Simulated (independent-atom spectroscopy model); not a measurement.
## NdHO: electron backscattering and penetration

Material: NdHO, density 6.183 g/cm³ (from a DFT-relaxed cell). Monte Carlo simulation with 6000 electron tracks, free-atom Dirac elastic cross sections and the Joy-Luo stopping power; no straggling, secondaries or channelling.

Beam tilt 70° from the normal.

```
beam (keV)  backscatter coefficient  mean exit energy / beam energy  depth holding 99 % of tracks (nm)  median deposition depth (nm)  radius holding 90 % of exits (nm)
         3                     0.61                            0.78                                 72                            15                                 45
         5                     0.62                            0.81                                160                            34                                 91
        20                     0.64                            0.84                               1300                           340                                730
```

Run: 0.76 s of CPU time on 1 thread of Intel(R) Xeon(R) Processor @ 2.60GHz (shared host), peak memory 0.87 GiB.
